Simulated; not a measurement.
Relaxed-ion elastic tensor of Ga2S3 in space group Cc (No. 9; Pearson symbol mS20) in GPa (Voigt order), PBEsol (plane waves, PAW); density 3.67 g/cm³, 21.34 Å³ per atom.

```
55.3  17.4  14.9   0.0  -4.2   0.0
17.4  60.0  19.7   0.0  -0.5   0.0
14.9  19.7   107   0.0  -5.8   0.0
 0.0   0.0   0.0  25.5   0.0  -1.9
-4.2  -0.5  -5.8   0.0  23.9   0.0
 0.0   0.0   0.0  -1.9   0.0  22.0
```

Question: Is the crystal mechanically stable?

Answer: Yes: the smallest eigenvalue of C is 21.2 GPa.

Question: Work out the Voigt, Reuss and Hill averages.

Answer: K_V = 36.3, K_R = 33.3, K_H = 34.8; G_V = 25.6, G_R = 24.1, G_H = 24.9 GPa.

Question: Give Young's modulus, Poisson's ratio, Pugh's ratio and the universal anisotropy index.

Answer: E = 9KG/(3K + G) = 60.2 GPa; ν = 0.21; K/G = 1.40 (brittle by the Pugh limit of 1.75); A_U = 5G_V/G_R + K_V/K_R − 6 = 0.42.

Question: Estimate the sound speeds and the Debye temperature.

Answer: v_l = √((K + 4G/3)/ρ) = 4300 m/s, v_t = √(G/ρ) = 2600 m/s, mean 2880 m/s; Θ = (h/k)(3n/4πV)^(1/3) v_m = 309 K.

Question: How much does each axis shrink under pressure?

Answer: Linear compressibilities β_i = Σ_j S_ij (j = 1 to 3): x 13, y 11, z 5.7 per TPa.

The first step of the workflow began from a Materials Project structure, measured or hypothetical; the Crystallography Open Database files this formula in space group No. 9, but the cells were not matched. Its standing as an ambient phase is unchecked. The cell was relaxed with PBEsol under the symmetry of its start; whether a distortion lowers the energy is not shown.

Potentials: the later of the program's two PAW sets.
